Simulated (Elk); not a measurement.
# How settings move the results for Sb

```xyz
2
Lattice="3.1646 0.0000 0.0000 0.0000 4.3438 0.0000 -0.1277 0.0000 4.4059" Properties=species:S:1:pos:R:3 pbc="T T T"
Sb    2.9300    3.2578    3.3641
Sb    0.1070    1.0859    1.0418
```

Atoms are numbered in the order listed.

Structure from Materials Project entry mp-632286 (possibly hypothetical), not relaxed further.

No spin–orbit coupling, which matters for the heavy atoms here.

Sphere radii of the base run: Sb 2.60 bohr.

Computed with Elk 11.2.3 with local patches, DFT, PBE, all-electron APW+lo, Dirac cores, scalar-relativistic bands.

Numerical set-up: a Γ-centred 10×8×8 k mesh, Fermi–Dirac smearing of 0.0544 eV, R·Kmax = 8 on the mean sphere radius, lmax = 10, no spin polarisation; no run of a second program bears this one out, and levels, gaps and moments can depend on Elk's basis and start. 

```csv
basis extension,free energy less the base's (meV/atom),Vzz Sb1 (10²¹ V/m²),Sb1 1s below the Fermi level (eV),charge in the sphere of Sb1 (e),loops,basis size at Γ
as above (base),0.0,-0.71,30280.82,48.920,17,221
nxlo = 1,-2.5,-0.71,30280.82,48.920,17,235
nxoapwlo = 1 (LAPW in place of APW),34.3,-0.77,30280.94,48.918,17,221
nxlo = 2 with conduction local orbitals,-3.4,-0.77,30280.82,48.920,17,381
```

Timing: 4 timed runs behind this (inputs of 2 atoms) needed 2.1 to 5.7 min of wall time each, on one thread of Arm Neoverse N1 (where recorded). Launch command of the longest: `OMP_NUM_THREADS=1 elk`. Some hosts were shared with other jobs.
